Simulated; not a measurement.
TiO2 (anatase)

```xyz
6
Lattice="-1.8697 1.8697 4.7276 1.8697 -1.8697 4.7276 1.8697 1.8697 -4.7276" Properties=species:S:1:pos:R:3 pbc="T T T"
Ti     0.0000     1.8697     2.3638
Ti     0.0000     0.0000     0.0000
O      0.0000     1.8697     4.3303
O      0.0000     0.0000     7.4886
O      0.0000     1.8697     0.3973
O      0.0000     0.0000     1.9665
```

The slice is a (001) plane (indices of the conventional cell) through the point (0.208, 0.208, 0.000) (fractional), spanned by u = [101] and v = [011] in vectors of this cell: u (3.74 Å) and v (3.74 Å, at 90° to u). It covers one period; positions are fractions (u, v).

The numbers are results of LDA (plane waves to 420 eV, PAW, scalar-relativistic), not measurements. k mesh 12×12×12. Near the nuclei the fields are pseudised (PAW); where an atom keeps semicore shells as valence, they peak there. The relaxation of TiO2 began in C2/c and ended in this group. TiO2 is run without spin polarisation. TiO2 was relaxed with its symmetry unable to fall.

Three fields on this plane, each scaled to ten steps between its own extremes (0 low, 9 high; the total valence density on a logarithmic scale, the potential cut 8 eV below its top; x marks points blanked near nuclei; v = 0 in the bottom row):

Map A
```
|xxxxxxx9889xxxxxxxxxxx9889xxxxxx|
|xxxxxxx9889xxxxxxxxxxx9889xxxxxx|
|xxxxxxx8888xxxxxxxxxxx8888xxxxxx|
|xxxxxx887778xxxxxxxxx877788xxxxx|
|xxxxx88766778xxxxxxx87766788xxxx|
|xxxx8776666678999998766666778xxx|
|88877665555567778777655555667788|
|77766555445556677766555445556677|
|55555444444556666666554444445555|
|44444333444556666666554443334444|
|33333333345566777776655433333333|
|22222223345567777777655433222222|
|11111223345667788877665433221111|
|00011123445677888887765443211100|
|00001123455678888888765543211000|
|0000012345567888x888765543210000|
|00001123455678888888765543211000|
|00011123445677888887765443211100|
|11111223345667788877665433221111|
|22222223345567777777655433222222|
|33333333345566777776655433333333|
|44444333444556666666554443334444|
|55555444444556666666554444445555|
|77766555445556677766555445556677|
|88877665555567778777655555667788|
|xxxx8776666678999998766666778xxx|
|xxxxx88766778xxxxxxx87766788xxxx|
|xxxxxx887778xxxxxxxxx877788xxxxx|
|xxxxxxx8888xxxxxxxxxxx8888xxxxxx|
|xxxxxxx9889xxxxxxxxxxx9889xxxxxx|
|xxxxxxx9889xxxxxxxxxxx9889xxxxxx|
|xxxxxxx9899xxxxxxxxxxx9989xxxxxx|
```

Map B
```
|xxxxxxx0000xxxxxxxxxxx0000xxxxxx|
|xxxxxxx0000xxxxxxxxxxx0000xxxxxx|
|xxxxxxx0000xxxxxxxxxxx0000xxxxxx|
|xxxxxx100000xxxxxxxxx000001xxxxx|
|xxxxx22100000xxxxxxx00000122xxxx|
|xxxx4433100000000000000013444xxx|
|55555554210000000000000124555555|
|77777765431000000000001345677777|
|88888776543210000000123456778888|
|99998887655432111112345667888999|
|99999888766543322234456678889999|
|99999988877654444445567788899999|
|99999998887765554555677888999999|
|99999999888766554456678889999999|
|99999999988766543456678899999999|
|9999999998876653x356678899999999|
|99999999988766543456678899999999|
|99999999888766554556678889999999|
|99999998887765555555667888999999|
|99999988877654444444567788899999|
|99999888766544322234456678889999|
|99998887655432111112345567888999|
|88888776543210000000023456778888|
|77777765431000000000001345677777|
|55555554210000000000000124555555|
|xxxx4443100000000000000013344xxx|
|xxxxx22100000xxxxxxx00000122xxxx|
|xxxxxx100000xxxxxxxxx000001xxxxx|
|xxxxxxx0000xxxxxxxxxxx0000xxxxxx|
|xxxxxxx0000xxxxxxxxxxx0000xxxxxx|
|xxxxxxx0000xxxxxxxxxxx0000xxxxxx|
|xxxxxxx0000xxxxxxxxxxx0000xxxxxx|
```

Map C
```
|xxxxxxx6323xxxxxxxxxxx3236xxxxxx|
|xxxxxxx6312xxxxxxxxxxx2136xxxxxx|
|xxxxxxx6212xxxxxxxxxxx2126xxxxxx|
|xxxxxx852112xxxxxxxxx211258xxxxx|
|xxxxx97421113xxxxxxx31112479xxxx|
|xxxx9863100012344432100013689xxx|
|99988642100001112111000012468899|
|88876431000000011100000001346788|
|66654211000011111111100001124566|
|44322100001122333332211000012234|
|22110000012345566655432100000112|
|10000000123567888887653210000000|
|00000000135678999998765310000000|
|00000001246789999999876421000000|
|00000001356789999999876531000000|
|0000000135688999x999886531000000|
|00000001356789999999876531000000|
|00000001246789999999876421000000|
|00000000135678999998765310000000|
|10000000123567888887653210000000|
|22110000012345566655432100000112|
|44322100001122333332211000012234|
|66654211000011111111100001124566|
|88876431000000011100000001346788|
|99988642100001112111000012468899|
|xxxx9863100012344432100013689xxx|
|xxxxx97421113xxxxxxx31112479xxxx|
|xxxxxx852112xxxxxxxxx211258xxxxx|
|xxxxxxx6212xxxxxxxxxxx2126xxxxxx|
|xxxxxxx6312xxxxxxxxxxx2136xxxxxx|
|xxxxxxx6323xxxxxxxxxxx3236xxxxxx|
|xxxxxxx6323xxxxxxxxxxx3236xxxxxx|
```

Assign the maps to these fields: electron localisation function (ELF); valence electron density; electrostatic potential energy of an electron, from the cell's mean.

A is the valence electron density; B is the electrostatic potential energy of an electron, from the cell's mean; C is the electron localisation function (ELF).
